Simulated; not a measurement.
**BaBr and its competing phases**

The calculation used an electronic-structure code, DFT PBE, scalar-relativistic, plane waves, PAW. Settings: cutoff 420 eV, Γ-centred meshes spaced at most about 0.3 Å⁻¹, and about 0.25 Å⁻¹ or finer for metals (2π included), Gaussian smearing. No spin polarisation.

The zero of energy is the elements' standard structures at the same level; no fitted shifts are applied. The references include crystalline Br.

All energies are static (0 K, no zero-point motion). In BaBr P-6m2 an odd number of electrons in the primitive cell allows no gap without spin; a larger cell or a magnetic state could open one. A magnetic state wasn't ruled out in cells without spin, among them BaBr P-6m2. The reference form of Br is held partly by dispersion forces, which this level lacks.

The competitors are the elements and 2 reference phases of this chemical system (from databases or known types: BaBr2, BaBr3), relaxed at the same level; other known phases may be missing.

The candidate was reached from: random cell.

```cif
data_structure
_symmetry_space_group_name_H-M 'P 1'
_symmetry_Int_Tables_number 1
_cell_length_a 4.2956
_cell_length_b 4.2956
_cell_length_c 4.7805
_cell_angle_alpha 90.000
_cell_angle_beta 90.000
_cell_angle_gamma 120.000
_cell_volume 76.39
loop_
_atom_site_label
_atom_site_type_symbol
_atom_site_fract_x
_atom_site_fract_y
_atom_site_fract_z
_atom_site_occupancy
Ba1 Ba 0.66667 0.33333 0.50000 1
Br1 Br 0.00000 0.00000 0.00000 1
```

The lowest competing mixture at this composition:

| phase | space group | source | share of atoms | ΔE_f (eV/atom) |
| --- | --- | --- | --- | --- |
| Ba | - | element | 0.2500 | -0.0014 |
| BaBr2 | Pnma (No. 62) | COD | 0.7500 | -2.246 |

The lowest database cell of Ba (-0.0014) lies slightly below the reference, hence the non-zero entry.

Task: What are the hull's energy here, the candidate's formation energy and its margin?

Result: The hull lies at -1.685 eV/atom, the weighted sum of the last column. The candidate has -1.522 eV/atom, which is 163 meV/atom above it. The candidate matches no cell in the subsets of the Crystallography Open Database and the Materials Project at hand. It is metastable at best. Whether it is a true minimum wasn't tested by phonons. It has the tungsten carbide type.
